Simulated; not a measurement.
Consider the following.

ZnO:
```cif
data_O2Zn2
_chemical_formula_sum 'Zn2 O2'
_space_group_name_H-M_alt 'P63mc'
_space_group_IT_number 186
_space_group_name_Hall 'P 6c -2c'
_cell_length_a 3.23124
_cell_length_b 3.23124
_cell_length_c 5.21507
_cell_angle_alpha 90.000
_cell_angle_beta 90.000
_cell_angle_gamma 120.000
loop_
_atom_site_label
_atom_site_type_symbol
_atom_site_symmetry_multiplicity
_atom_site_Wyckoff_symbol
_atom_site_fract_x
_atom_site_fract_y
_atom_site_fract_z
_atom_site_occupancy
Zn1 Zn 2 b 0.33333 0.66667 0.00064 1
O1 O 2 b 0.33333 0.66667 0.37967 1
```

This is the PBEsol-relaxed structure.

Problem. All from the unnamed program at the PBEsol level (PAW), unless another level is named. Predict the Born charges (a third of the trace).

Solution. Zn +2.13, O -2.13 e.

Problem. And the electronic dielectric constant ε∞ (DFPT)?

Solution. 5.30 (xx = yy), 5.35 (zz).

Problem. What about the largest static χ(2) component?

Solution. 120 pm/V in magnitude (zzz, negative for the cell as oriented above).

Space group P6_3mc (wurtzite). Symmetry was held in the PBEsol relaxation.

Potentials: the earlier of the program's two PAW sets. The files were generated under PBE; for other functionals the program regenerates the frozen cores, and for LDA and PBEsol the local potential too.
